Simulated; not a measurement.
## Na3ScTlP3: a first pass over candidate cells

Method: DFT PBE, scalar-relativistic, plane waves, PAW. No spin polarisation. Energies are free energies per atom, good to about 0.1 eV/atom between metallic cells, end volumes are rough, and groups of ends are read at 0.1 Å.

The candidates are structure types from databases with the species swapped and random cells on Wyckoff sites, with guessed sizes.

```
 #               made from                                  sites  V start (Å³/atom)
 1     random sites (P4mm)      Na 2c, 1a; Sc 1a; Tl 1b; P 2c, 1a               23.5
 2   random sites (P6/mmm)              Na 3g; Sc 1a; Tl 1b; P 3f               22.3
 3   random sites (P6/mmm)              Na 3f; Sc 1a; Tl 1b; P 3g               24.9
 4     random sites (P4mm)      Na 1b, 2c; Sc 1b; Tl 1a; P 2c, 1a               23.6
 5    random sites (P-6m2)              Na 3j; Sc 1b; Tl 1a; P 3k               21.5
 6      random sites (R3m)              Na 9b; Sc 3a; Tl 3a; P 9b               25.9
 7     random sites (R-3m)              Na 9e; Sc 3a; Tl 3b; P 9d               24.9
 8    random sites (P-6m2)          Na 3k; Sc 1a; Tl 1b; P 2h, 1c               24.5
 9  Li3CuOF3 cell (P4/mmm)      Na 2g, 1d; Sc 1c; Tl 1a; P 2h, 1b               17.4
10  LiNi3O3F cell (P4/mmm)      Na 2h, 1a; Sc 1d; Tl 1b; P 2g, 1c               20.1
11     random sites (P4mm)      Na 1b, 2c; Sc 1a; Tl 1b; P 2c, 1b               22.8
12     random sites (R-3m)              Na 9e; Sc 3b; Tl 3a; P 9d               22.8
13     random sites (P3m1)      Na 3d; Sc 1b; Tl 1c; P 1b, 1a, 1c               26.0
14    random sites (Pm-3m)              Na 3c; Sc 1a; Tl 1b; P 3d               24.9
15  LiNi3O3F cell (P4/mmm)      Na 2g, 1c; Sc 1b; Tl 1d; P 2h, 1a               20.1
16   random sites (P6/mmm)              Na 3f; Sc 1b; Tl 1a; P 3g               25.9
17   random sites (P6/mmm)              Na 3g; Sc 1b; Tl 1a; P 3f               25.0
18    random sites (Pm-3m)              Na 3d; Sc 1a; Tl 1b; P 3c               23.0
19    random sites (P-6m2)          Na 2h, 1f; Sc 1a; Tl 1c; P 3k               23.5
20     random sites (P6mm)              Na 3c; Sc 1a; Tl 1a; P 3c               21.5
21      random sites (P-1)  Na 1c, 2i; Sc 1d; Tl 1g; P 1h, 1a, 1f               21.0
22     random sites (P4mm)      Na 2c, 1a; Sc 1a; Tl 1a; P 2c, 1b               24.4
23    random sites (Pm-3m)              Na 3d; Sc 1b; Tl 1a; P 3c               24.2
24     random sites (P4mm)      Na 2c, 1b; Sc 1a; Tl 1a; P 2c, 1b               22.4
```

Q: Which candidates end lowest after the short relaxation, and how do the others rank?

A: The lowest end, though stopped early, has space group P4mm (No. 99) and 29.5 Å³/atom; only candidate 1 reaches it. The lowest start before relaxing, candidate 23, ends 0.16 eV/atom higher, so unrelaxed energies would have misled. 2 other ends lie within 0.1 eV/atom of it, so the top isn't resolved yet.

```tsv
#	E start (eV/atom)	E end (eV/atom)	end group	V end (Å³/atom)	finished	same end as
1	1.12	0.00	P4mm	29.5	stopped early	-
4	0.78	0.06	P4mm	25.0	yes	-
24	0.63	0.06	P4mm	25.1	yes	-
7	0.32	0.11	R-3m	21.8	yes	-
6	2.62	0.12	R3m	24.0	stopped early	-
11	1.61	0.15	P4mm	29.4	yes	-
14	0.18	0.16	Pm-3m	22.6	yes	-
23	0.17	0.16	Pm-3m	22.6	yes	14
5	2.68	0.18	P-6m2	27.7	yes	-
22	0.84	0.28	P4mm	31.8	yes	-
20	0.99	0.33	P6mm	21.4	yes	-
16	0.54	0.34	P6/mmm	21.5	yes	-
2	0.53	0.34	P6/mmm	21.5	yes	16
12	0.50	0.35	R-3m	21.0	yes	-
13	1.37	0.37	P3m1	23.6	yes	-
21	1.32	0.37	P-1	29.5	yes	-
9	1.23	0.38	P4/mmm	26.8	yes	-
15	0.84	0.46	P4/mmm	26.3	yes	-
10	0.80	0.46	P4/mmm	26.4	yes	15
19	1.53	0.78	P-6m2	36.7	yes	-
8	5.58	0.78	P-6m2	36.6	yes	-
3	1.56	0.80	P6/mmm	24.1	yes	-
18	0.86	0.85	Pm-3m	24.1	yes	-
17	0.98	0.87	P6/mmm	25.6	yes	-
```

Energies count from the lowest end; groups are read at 0.1 Å. Cells stopped early, at the step cap or the time limit, are upper bounds. Ends are matched loosely, so a merged end can be a slightly distorted copy, and ends listed apart can be strained forms of one structure.

Spin–orbit coupling, which can matter for Tl, is left out. The runs shown took about 6.7 CPU minutes on AMD EPYC 9R45 96-Core Processor (Zen 5), a shared host. Some structure types and database cells were kept out of the candidates from the start, so a known form may be missing.
